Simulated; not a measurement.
**Question.** W2C in space group P-3m1 (No. 164; C on 1a, W on 2d) is relaxed with PBE in a plane-wave PAW code. What lattice parameters of the conventional cell result?

**Answer.** a = 3.061 Å, c = 4.679 Å.

**Question.** Give the free coordinates with the occupied sites.

**Answer.** In one choice of origin and axes:

```tsv
atom	site	symmetry	x	y	z
C	1a	-3m.	0.0000	0.0000	0.0000
W	2d	3m.	0.3333	0.6667	0.2534
```

**Question.** Is it a metal or does it have a gap at this level?

**Answer.** No gap at this level.

The PBE relaxation kept the symmetry of its start. No spin polarisation was allowed. Scalar-relativistic: spin–orbit coupling is off unless named, which matters more the heavier the elements.

Potentials: the later of the program's two PAW sets.
